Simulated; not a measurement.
Ta₂Se (P4/nmm), relaxed with LDA (plane waves, PAW): a = 3.3348 Å, b = 3.3348 Å, c = 9.6839 Å, α = 90.00°, β = 90.00°, γ = 90.00°.

```
Property        Result
--------------  ------
ΔH_f (eV/atom)   -0.49
```

Question: The same phase is relaxed and computed with r²SCAN in the same code. What are the cell and these values now?

Answer: a = b = 3.377 Å, c = 10.250 Å, α = β = γ = 90.00°.

- ΔH_f (eV/atom) = -0.53

Standing as an ambient phase not checked: Ta2Se, P4/nmm (Ta on 2c, Ta on 2c, Se on 2c). Weakly bound layers, chains or molecules computed without a dispersion correction, so cells and soft constants are ill determined: Ta2Se, P4/nmm (Ta on 2c, Ta on 2c, Se on 2c) with LDA; Ta2Se, P4/nmm (Ta on 2c, Ta on 2c, Se on 2c) with r²SCAN. All cells were relaxed under the symmetry of their starts (and spin orders); stability against distortions was not tested throughout. Rows with no word on spin ran without spin polarisation. Scalar-relativistic: spin–orbit coupling is off unless named, which matters more the heavier the elements.

Potentials: the later of the program's two PAW sets.

The program is a plane-wave DFT code.

Formation energies count from the lowest solids of the elements computed at the same level, not from gases.
